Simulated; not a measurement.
HfBrN (Pmmn), relaxed and computed with several functionals (plane waves, PAW).

```
functional  a (Å)  c (Å)  V (Å³/atom)  gap (eV)  ΔH_f (eV/atom)
----------  -----  -----  -----------  --------  --------------
r²SCAN      3.569  8.984        21.96      2.52           -1.90
r²SCAN+D4       ?      ?            ?         ?               ?
PBE         3.583  9.781        24.19      2.10           -1.65
```

Q: Complete the blanks.

A: 
- r²SCAN+D4, a (Å): 3.562
- r²SCAN+D4, c (Å): 8.781
- r²SCAN+D4, V (Å³/atom): 21.38
- r²SCAN+D4, gap (eV): 2.52
- r²SCAN+D4, ΔH_f (eV/atom): -1.92

Standing as an ambient phase not checked: HfBrN, Pmmn (Hf on 2b, Br on 2a, N on 2a). Weakly bound layers, chains or molecules computed without a dispersion correction, so cells and soft constants are ill determined: HfBrN, Pmmn (Hf on 2b, Br on 2a, N on 2a) with r²SCAN; HfBrN, Pmmn (Hf on 2b, Br on 2a, N on 2a) with PBE. All cells were relaxed under the symmetry of their starts (and spin orders); stability against distortions was not tested throughout. Rows with no word on spin ran without spin polarisation. Spin–orbit coupling is left out wherever it is not named.

Potentials: the later of the program's two PAW sets.

The program is a plane-wave DFT code.

Formation energies count from the lowest solids of the elements computed at the same level, not from gases.
